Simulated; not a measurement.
AlN:
```
CELL_PARAMETERS angstrom
      0.00000     2.03530     2.03530
      2.03530     0.00000     2.03530
      2.03530     2.03530     0.00000
ATOMIC_POSITIONS crystal
  Al 0.00000 0.00000 0.00000
  N  0.50000 0.50000 0.50000
```

Relaxed with PBE.

Q: Decompose the optical modes at the zone centre into irreducible representations, and say which are infrared and Raman allowed.

A: Point group m-3m: Γ_opt = T1u. Infrared: T1u. Raman: none.

Q: Assign frequencies (DFPT, PBE (plane waves, PAW); without the LO–TO term).

A: T1u 440 cm⁻¹.

Space group Fm-3m (rock salt). This is a known high-pressure phase of the composition, computed here at zero pressure and temperature. Symmetry was held in the PBE relaxation; phonons on a q-mesh show no instability. The volume moved by -32 % from the start of the relaxation.

Potentials: the later of the program's two PAW sets.
